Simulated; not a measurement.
A starting guess for MgTiNO:

```
CELL_PARAMETERS angstrom
      2.98894     0.00000     0.00000
      0.00000     2.98894     0.00000
      0.00000     0.00000     4.22700
ATOMIC_POSITIONS crystal
  Ti 0.00000 0.00000 0.00000
  N  0.50000 0.50000 0.00000
  Mg 0.50000 0.50000 0.50337
  O  0.00000 0.00000 0.50337
```
Starting moments (μB, in the order of the atoms Ti N Mg O): 1.0 0.0 0.0 0.0.

What pressure and largest force component does PBE in a plane-wave PAW code find here?

5.7 GPa and 0.17 eV/Å.

Cell and atoms are relaxed under the start's symmetry. What changes?

The volume grows by 2.9 % and the energy changes by -12 meV/atom; space group P4/mmm (from P4mm). Structure at the end of this first relaxation, on a coarse k-mesh:
```
CELL_PARAMETERS angstrom
      2.97933     0.00000     0.00000
      0.00000     2.97933     0.00000
      0.00000     0.00000     4.37807
ATOMIC_POSITIONS crystal
  Ti 0.00000 0.00000 0.00169
  N  0.50000 0.50000 0.00169
  Mg 0.50000 0.50000 0.50169
  O  0.00000 0.00000 0.50168
```

The start of the workflow was typed in or built on a structure type; neither database checked (COD, Materials Project) lists it. Whether it is the stable phase at ambient conditions was not checked. The cell was relaxed with PBE under the symmetry of its start; its stability against distortions is not shown here. The workflow began spin-polarised and lost its moments.

Potentials: the earlier of the program's two PAW sets.
